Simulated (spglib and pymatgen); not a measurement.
The cell below is in an arbitrary setting: basis, origin, orientation and order of atoms are not standard.

```xyz
4
Lattice="-1.1360 1.1279 -5.0847 -3.0486 -1.1103 -2.3595 -2.1384 -0.0221 6.0616" Properties=species:S:1:pos:R:3 pbc="T T T"
C     -3.8690    -0.4098     0.1751
C     -3.4296     0.7506     0.3343
Li    -2.3082    -0.0885    -1.5593
Li    -2.8519     0.4513    -3.9929
```

### Question
What is the symmetry of this crystal? Give space group, standard cell and sites.

### Answer
Orthorhombic, point group mmm, Pearson symbol oI8; the primitive cell holds 4 atoms. Sites, in one of the equivalent choices of origin:

Space group Immm (No. 71); a = 3.5915 Å, b = 4.8020 Å, c = 5.3308 Å, α = 90.00°, β = 90.00°, γ = 90.00°

```json
[
 {"atom": "Li", "site": "4j", "symmetry": "mm2", "x": "0.0000", "y": "0.5000", "z": "0.2393"},
 {"atom": "C", "site": "4g", "symmetry": "m2m", "x": "0.0000", "y": "0.1303", "z": "0.0000"}
]
```

The structure is the DFT-relaxed one (GGA, GGA+U or r2SCAN) of Materials Project entry mp-1378. By spglib and pymatgen, symprec 0.01 Å.
